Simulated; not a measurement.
Values for one crystal, relaxed and computed with plane-wave PAW r²SCAN; other levels are named.

```yaml
volume_per_atom: 20.65 Å³
electronic_character: metallic (no gap)
Formation energy from the elements (no fitted shifts): -42 kJ/mol of atoms
Density of states at the Fermi level: 0.42 states/eV per atom (mean over ±0.08 eV)
```

Problem. Pick the material that matches.
(A) YSb, rock salt
(B) SbPd, NiAs type
(C) BP, CsCl type
(D) SrCuSi, P6_3/mmc (Sr on 2a, Si on 2c, Cu on 2d)

Solution. B, SbPd, NiAs type

The workflow started from a Materials Project entry (that database holds measured and hypothetical structures alike); the Crystallography Open Database files this formula in space group No. 194, but the cells were not matched. Whether it is the stable phase at ambient conditions was not checked. Symmetry was held in the r²SCAN relaxation; whether a distortion lowers the energy is not shown. No spin polarisation was allowed. The references are the lowest solids computed at this level, not always the standard phases. Scalar-relativistic: spin–orbit coupling is off unless named, which matters more the heavier the elements.

Potentials: the later of the program's two PAW sets.
